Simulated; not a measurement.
One crystal and one scan (scan of one atom of the cell) at two levels, PBE (plane waves to 420 eV, PAW, scalar-relativistic) and PBEsol (plane waves to 420 eV, PAW, scalar-relativistic), each from its own relaxed cell and on its own mesh. The cell shown is that of PBE.

Sn (beta-Sn type, space group I4_1/amd)

```
Sn
1.0
   -2.97355     2.97355     1.60610
    2.97355    -2.97355     1.60610
    2.97355     2.97355    -1.60610
Sn
2
Direct
  0.75000   0.25000   0.50000
  0.00000   0.00000   0.00000
```

In each cell atom 1 (Sn, nearest neighbour Sn at 3.080 Å; its periodic images, 3.2 Å or more away, move with it) moves by s·(1.000, 0.000, 0.000) (along Cartesian x), the rest being held.

The energy includes the smearing's −TS. Sn was relaxed with its symmetry unable to fall. The PAW data are the program's earlier set. With partly filled bands, energies and forces of such displacements shift with the k mesh and the smearing. Percentages come from the unrounded values.

Results of PBE:

```
Quantity                                                                                                                  Result
----------------------------------------------------------------  --------------------------------------------------------------
Lattice constant a (Å)                                                                                                     5.947
Lattice constant c (Å)                                                                                                     3.212
Relaxed volume (Å³/atom)                                                                                                   28.40
Force constant k = d²E/ds² at s = 0 (finite differences) (eV/Å²)                                                            3.19
Shape of the curve                                                a single well with its minimum at or next to zero displacement
```

**Question.** What does PBEsol give for the same quantities?

**Answer.** 
```json
[
 {"quantity": "Lattice constant a (Å)", "PBEsol": "5.833", "PBE − PBEsol": "+0.114 (+2.0 %)"},
 {"quantity": "Lattice constant c (Å)", "PBEsol": "3.158", "PBE − PBEsol": "+0.054 (+1.7 %)"},
 {"quantity": "Relaxed volume (Å³/atom)", "PBEsol": "26.86", "PBE − PBEsol": "+1.54 (+5.7 %)"},
 {"quantity": "Force constant k = d²E/ds² at s = 0 (finite differences) (eV/Å²)", "PBEsol": "3.86", "PBE − PBEsol": "-0.67 (-17 %)"}
]
```

PBE gives the higher value for: lattice constant a; lattice constant c; relaxed volume. PBE gives the lower value for: force constant k = d²E/ds² at s = 0. Both give the same shape of the curve: a single well with its minimum at or next to zero displacement. Neither level is exact: the differences show how much the result hangs on the functional.

(For displaced atoms, the force is minus the slope of the energy, and its curvature is a force constant, which sets phonon frequencies.)
